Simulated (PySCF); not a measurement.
**C5H4F2O (SMILES C=C1OC=C(F)[C@H]1F): properties at several levels of theory**

**Molecular properties.** Dipole moment: 1.74 D (PBE/def2-TZVP, PySCF) [1]. Dipole moment: 1.84 D (ωB97X/def2-TZVP, PySCF) [1]. Highest occupied level: -5.61 eV (PBE/def2-TZVP, PySCF) [1]. Highest occupied level: -9.11 eV (ωB97X/def2-TZVP, PySCF) [1]. Orbital gap: 3.48 eV (PBE/def2-TZVP, PySCF) [1]. Orbital gap: 10.10 eV (ωB97X/def2-TZVP, PySCF) [1].

[1] gas phase, geometry PBE-D3(BJ)/def2-SVP.

Levels differ between rows, so values are not all on one footing.
